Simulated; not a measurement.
RbCl (CsCl type, space group No. 221) at seven volumes, plane-wave PAW PBEsol, scaled uniformly. One row is withheld.

```json
[
 {"V (Å³/atom)": "26.722", "P (GPa)": "2.41", "gap on the k-mesh (eV)": "5.44"},
 {"V (Å³/atom)": "27.603", "P (GPa)": "1.46", "gap on the k-mesh (eV)": "5.27"},
 {"V (Å³/atom)": "28.484", "P (GPa)": "0.66", "gap on the k-mesh (eV)": "5.11"},
 {"V (Å³/atom)": "29.365", "P (GPa)": "0.00", "gap on the k-mesh (eV)": "4.96"},
 {"V (Å³/atom)": "30.246", "P (GPa)": "-0.55", "gap on the k-mesh (eV)": "4.83"},
 {"V (Å³/atom)": "31.127", "P (GPa)": "-1.01", "gap on the k-mesh (eV)": "4.71"},
 {"V (Å³/atom)": "32.008", "P (GPa)": "?", "gap on the k-mesh (eV)": "?"}
]
```

Task: Fit the shown pressures and predict the withheld one.

Result: P = (3/2)B₀(x^(7/2) − x^(5/2))[1 + (3/4)(B′ − 4)(x − 1)] with x = (V₀/V)^(2/3). Least squares on the six rows gives V₀ = 29.366 Å³/atom, B₀ = 20.1 GPa, B′ = 5.08. At V = 32.008, x = 0.9442 and P = -1.39 GPa. The run itself gave -1.39 GPa.

Task: Do the same for the gap.

Result: A parabola in y = ln(V/V₀) gives E_g = 4.96 + (-4.6)y + (5)y² eV; at y = 0.0861 that is 4.60 eV. The run gave 4.59 eV.

Space group Pm-3m (CsCl type). The workflow started from a Materials Project entry (that database holds measured and hypothetical structures alike); the Crystallography Open Database files this formula in space group No. 221, but the cells were not matched. It is not the phase usual at ambient conditions (space group No. 225). Symmetry was held in the PBEsol relaxation; its stability against distortions is not shown here. Spin–orbit coupling is left out wherever it is not named.

Potentials: the later of the program's two PAW sets.
